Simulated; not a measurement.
# Cu3Au (Cu3Au type), frozen-phonon scan

Cu3Au (Cu3Au type)

```yaml
crystal:
  lattice:
    - [7.46954, 0.00000, 0.00000]
    - [3.73477, 3.73477, 0.00000]
    - [0.00000, 0.00000, 3.73477]
  atoms:
    - { symbol: Cu, position: [0.75000, 0.50000, 0.50000] }
    - { symbol: Cu, position: [0.25000, 0.50000, 0.50000] }
    - { symbol: Cu, position: [0.00000, 0.50000, 0.00000] }
    - { symbol: Cu, position: [0.50000, 0.50000, 0.00000] }
    - { symbol: Cu, position: [0.25000, 0.00000, 0.50000] }
    - { symbol: Cu, position: [0.75000, 0.00000, 0.50000] }
    - { symbol: Au, position: [0.00000, 0.00000, 0.00000] }
    - { symbol: Au, position: [0.50000, 0.00000, 0.00000] }
```

The atoms are displaced by Q × the pattern below (from a DFPT mode at M = (0.5, 0.5, 0.0), largest move 1; Q in Å), at fixed cell. (q is in reciprocal vectors of the primitive cell; the cell shown is doubled to hold the pattern.)

```tsv
atom	x	y	z
Cu1	0.000	-1.000	0.000
Cu2	0.000	1.000	0.000
Cu5	-1.000	0.000	0.000
Cu6	1.000	0.000	0.000
```

Atoms not listed stay in place.

Level of theory: r2SCAN (plane waves to 500 eV, PAW, scalar-relativistic). k mesh 13×13×13 (Γ-centred), Fermi-Dirac smearing 0.05 eV. E stands for the smeared free energy. Compression counts positive. With partly filled bands, energies and forces of such displacements shift with the k mesh and the smearing. Cu3Au is run without spin polarisation. Cu3Au was relaxed with its symmetry unable to fall. Spin-orbit coupling is left out, though Au is heavy. ΔE is measured from the undisplaced structure.

```csv
Q (Å),ΔE (eV/cell),P (GPa),−dE/dQ from forces (eV/Å)
-0.100,0.206,1.3,4.212
-0.083,0.142,0.9,3.465
-0.067,0.091,0.6,2.743
-0.050,0.051,0.3,2.041
-0.033,0.022,0.1,1.352
-0.017,0.006,0.0,0.674
0.000,0.000,0.0,0.000
0.017,0.006,0.0,-0.674
0.033,0.022,0.1,-1.352
0.050,0.051,0.3,-2.041
0.067,0.091,0.6,-2.743
0.083,0.142,0.9,-3.465
0.100,0.206,1.3,-4.212
```

Summary:

```
Property                                                                                                              Value
-----------------------------------------------------------  --------------------------------------------------------------
Energy at Q = 0.100 Å                                                                                          206 meV/cell
Space group of the distorted cell                                                      P4/mmm (No. 123), lowered from Pm-3m
Symmetry of the curve                                                                         even: the same for both signs
Shape of the curve                                           a single well with its minimum at or next to zero displacement
Harmonic wavenumber from the curvature (finite differences)                                                        208 cm⁻¹
Wavenumber by perturbation theory (DFPT, on another k mesh)                                                        208 cm⁻¹
```

The 13 points together took very roughly 40 core-minutes.

(A displaced cell: forces are minus the slopes of the energy, force constants its curvatures, and phonons follow from these.)
